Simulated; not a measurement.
Ga:
```cif
data_Ga4
_chemical_formula_sum 'Ga4'
_space_group_name_H-M_alt 'P 1'
_space_group_IT_number 1
_cell_length_a 4.45468
_cell_length_b 4.45468
_cell_length_c 4.55473
_cell_angle_alpha 90.000
_cell_angle_beta 90.000
_cell_angle_gamma 62.395
loop_
_space_group_symop_operation_xyz
  'x, y, z'
loop_
_atom_site_label
_atom_site_type_symbol
_atom_site_fract_x
_atom_site_fract_y
_atom_site_fract_z
_atom_site_occupancy
Ga1 Ga 0.99484 0.33099 0.25000 1
Ga2 Ga 0.00516 0.66901 0.75000 1
Ga3 Ga 0.33099 0.99484 0.75000 1
Ga4 Ga 0.66901 0.00516 0.25000 1
```

Relaxed with r²SCAN.

Question: Decompose the optical modes at the zone centre into irreducible representations, and say which are infrared and Raman allowed.

Answer: Point group mmm: Γ_opt = 2Ag + Au + 2B1g + B2g + B2u + B3g + B3u. Infrared: B2u, B3u. Raman: Ag, B1g, B2g, B3g.

Question: Assign frequencies (DFPT, r²SCAN (plane waves, PAW)).

Answer: B1g 72, Au 77, B2g 91, Ag 95, B1g 161, B3g 186, B3u 193, B2u 219, Ag 247 cm⁻¹.

Subscripts of B labels follow the axes of the standard setting.

Space group Cmcm. The workflow started from a Materials Project entry (that database holds measured and hypothetical structures alike); the Crystallography Open Database files this formula in space group No. 63, but the cells were not matched. It is not the phase usual at ambient conditions (space group No. 64). The r²SCAN relaxation kept the symmetry of its start; of distortions, only those at the zone centre were tested. As this level gives no gap, phonon frequencies hold no LO–TO term and depend on the k-mesh and smearing (Fermi–Dirac, 0.1 eV here).

Potentials: the later of the program's two PAW sets.
